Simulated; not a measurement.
**Property card for RbTbS$_{2}$**

RbTbS2:
```
CELL_PARAMETERS angstrom
      2.04354     1.17984     7.64848
     -2.04354     1.17984     7.64848
      0.00000    -2.35968     7.64848
ATOMIC_POSITIONS crystal
  Tb 0.50000 0.50000 0.50000
  S  0.23088 0.23088 0.23088
  S  0.76912 0.76912 0.76912
  Rb 0.00000 0.00000 0.00000
```
Starting moments (μB, in the order of the atoms Tb S S Rb): 5.9 0.0 0.0 0.0.

Space group R-3m (No. 166); conventional cell a = b = 4.087 Å, c = 22.945 Å, α = β = 90.00°, γ = 120.00°.

Method: DFT-r²SCAN with PAW potentials. Structure relaxed to zero pressure with the same functional. Other levels are named where they apply.

Cell and energy:

- Volume per atom = 27.66 Å³
- Density = 4.63 g/cm³

Electronic structure:

- Band gap = 1.29 eV (smallest direct gap 1.30 eV)
- Valence-band maximum = on the Γ–S0 line, 98 % of the way from Γ (k = 0.000, 0.333, -0.333)
- Conduction-band minimum = at L (3 equivalent valleys)
- Weight of the conduction-edge state by species (Voronoi cells) = Tb 98 %
- Weight of the valence-edge state by species (Voronoi cells) = Tb 100 %

Magnetism:

- Magnetic order: ferromagnetic
- Net moment: 1.50 μB per atom

The measured cell (COD 4030797; 293 K, pressure taken as ambient) has 27.48 Å³ per atom; the computed volume differs by 0.7 %, which includes thermal expansion and zero-point motion.

The workflow started from an entry of the Crystallography Open Database (COD, 293 K). Its standing as an ambient phase is unchecked. Symmetry was held in the r²SCAN relaxation; whether a distortion lowers the energy is not shown. The final state is ferromagnetic, the only order run, not a proven ground state. The cell computed holds one magnetic atom, so no antiferromagnetic order was within reach. Caveat: open 4f shells can settle in a state that is not the lowest. Other orbital occupations within this spin state were not tried. No Hubbard U is applied. Scalar-relativistic: spin–orbit coupling is off unless named, which matters more the heavier the elements.

Potentials: the later of the program's two PAW sets.
